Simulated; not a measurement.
Given:

Bi2Se3 (Bi2Te3 type, space group R-3m)

```
Bi2Se3
1.0
    2.04070     1.17820     9.22188
   -2.04070     1.17820     9.22188
    0.00000    -2.35639     9.22188
Bi Se
2 3
Direct
  0.40185   0.40185   0.40185
  0.59815   0.59815   0.59815
  0.00000   0.00000   0.00000
  0.20782   0.20782   0.20782
  0.79218   0.79218   0.79218
```

Two-dimensional scan of atom 1 (Bi, nearest neighbour Se at 2.835 Å; its periodic images, 4.08 Å or more away, move with it): u runs along (0.707, 0.707, 0.000), v along (0.000, 0.000, 1.000) (Cartesian). Cell and other atoms are fixed.

All values below come from PBEsol-D3(BJ) (plane waves to 420 eV, PAW, scalar-relativistic). k mesh 8×8×8 (Γ-centred), Fermi-Dirac smearing 0.05 eV. E stands for the smeared free energy. With partly filled bands, energies and forces of such displacements shift with the k mesh and the smearing. At this level undisplaced Bi2Se3 has a gap of only 0.03 eV, less than the smearing width. Bi2Se3 was relaxed with its symmetry unable to fall. Spin-orbit coupling is left out, though Bi is heavy. ΔE is measured from the undisplaced structure. Axes are in Å.

The scan covers u from -0.430 to 0.430 Å in 7 points and v from -0.430 to 0.430 Å in 7 points.

Question: Is the undisplaced position a minimum, a maximum or a saddle of this map?

Answer: A minimum.

Question: In which direction of the plane is the atom held most weakly?

Answer: Along u.

Question: What are the two principal curvatures of the energy at the centre?

Answer: 3.3 and 9.2 eV/Å².

(A displaced cell: forces are minus the slopes of the energy, force constants its curvatures, and phonons follow from these.)
